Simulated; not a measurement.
The relaxed structure here is a generated cell of Zr: the first start was made by placing the elements on the sites of a structure type, and the end is a known high-pressure form of Zr. The form stable at ambient conditions has space group No. 194.

A relaxed structure of Zr. The numbers are results of r2SCAN (plane waves to 500 eV, PAW, scalar-relativistic), not measurements.

```xyz
3
Lattice="5.0391 0.0000 0.0000 -2.5196 4.3640 0.0000 0.0000 0.0000 3.1569" Properties=species:S:1:pos:R:3 pbc="T T T"
Zr     0.0000     0.0000     0.0000
Zr     0.0000     2.9094     1.5785
Zr     2.5196     1.4547     1.5785
```

### Question
Determine the symmetry and give the standard cell with its independent sites.

### Answer
Space group P6/mmm (No. 191); a = b = 5.039 Å, c = 3.157 Å, α = β = 90.00°, γ = 120.00°

```csv
atom,site,symmetry,x,y,z
Zr,1a,6/mmm,0.0000,0.0000,0.0000
Zr,2d,-6m2,0.3333,0.6667,0.5000
```

### Question
Give the shortest distances between elements (the closest pairs, up to four, under 3.6 Å).

### Answer
Zr–Zr 2.91 Å.

The volume per atom comes out as 23.14 Å³ and the density comes out as 6.55 g/cm³. The band gap is zero (metallic) and the density of states at the Fermi level is about 0.88 states/eV/atom (0.05 eV Fermi–Dirac broadening, 11×11×15 k-mesh).

No spin polarisation in the result.

The run could not lose the symmetry of its start; a randomly shaken copy of 6 atoms returns to this structure.

All atoms sit on sites fixed by symmetry, so only the cell could relax. This is the ω phase of Zr.
